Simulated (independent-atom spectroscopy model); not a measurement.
## Ion backscattering of TiAlNi₆

Material: TiAlNi₆, density 7.962 g/cm³ (from a DFT-relaxed cell). Calculated for a thin film: kinematic factor at the mean atomic weight, Rutherford cross section in the laboratory frame with L'Ecuyer screening, area = atoms × cross section. Energy loss, isotope splitting and nuclear resonances are left out, resolution is ideal, and atoms about as light as the ion give no peak.

Conditions: 1.5 MeV ⁴He ions, scattering angle 120°.

| energy (keV) | assignment | relative intensity | kinematic factor | cross section (b/sr) |
| --- | --- | --- | --- | --- |
| 958 | Al | 3.5 | 0.6384 | 0.673 |
| 1166 | Ti | 10.3 | 0.7776 | 1.96 |
| 1222 | Ni | 100.0 | 0.8147 | 3.18 |

Q: How do the shares of the listed intensity compare with the atomic fractions?

A: Ni: 87.9 % of the intensity, 75.0 % of the atoms; Ti: 9.0 % of the intensity, 12.5 % of the atoms; Al: 3.1 % of the intensity, 12.5 % of the atoms. The Rutherford cross section grows roughly as Z².
